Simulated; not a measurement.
According to the unnamed program at the PBEsol level (PAW), CdSe in the rock salt structure (Fm-3m) relaxes to a = 5.628 Å. Se has 6 nearest neighbours from 2.81 Å (octahedral); Cd has 6 nearest neighbours from 2.81 Å (octahedral). Against the elements it lies at -0.48 eV/atom, with no fitted shifts.

Electronic character: metallic (no gap).

The bulk modulus is 71.1 GPa. The relaxed-ion elastic constants in GPa are C11 = 125, C12 = 44.1, C44 = 26.5. The elastic constants imply a Debye temperature near 248 K. The highest mode at Γ lies at 100 cm⁻¹.

This is a known high-pressure phase of the composition, computed here at zero pressure and temperature. Symmetry was held in the PBEsol relaxation; of distortions, only those at the zone centre were tested. As this level gives no gap, shear constants depend on the k-mesh and smearing (Fermi–Dirac, 0.1 eV here). As this level gives no gap, phonon frequencies hold no LO–TO term and depend on the k-mesh and smearing (Fermi–Dirac, 0.1 eV here). The references are the lowest solids computed at this level, not always the standard phases. Spin–orbit coupling is left out wherever it is not named.

Potentials: the later of the program's two PAW sets.
